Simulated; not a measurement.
GaCo:
```
GaCo
1.0
    2.83996     0.00000     0.00000
    0.00000     2.83996     0.00000
    0.00000     0.00000     2.83996
Co Ga
1 1
Direct
  0.00000   0.00000   0.00000
  0.50000   0.50000   0.50000
```

Relaxed with PBEsol.

Problem. Decompose the optical modes at the zone centre into irreducible representations, and say which are infrared and Raman allowed.

Solution. Point group m-3m: Γ_opt = T1u. Infrared: T1u. Raman: none.

Problem. Assign frequencies (DFPT, plane-wave PAW PBEsol).

Solution. T1u 244 cm⁻¹.

Space group Pm-3m (CsCl type). Symmetry was held in the PBEsol relaxation; of distortions, only those at the zone centre were tested. The workflow began spin-polarised and lost its moments. As this level gives no gap, phonon frequencies hold no LO–TO term and depend on the k-mesh and smearing (Fermi–Dirac, 0.1 eV here).

Potentials: the later of the program's two PAW sets.
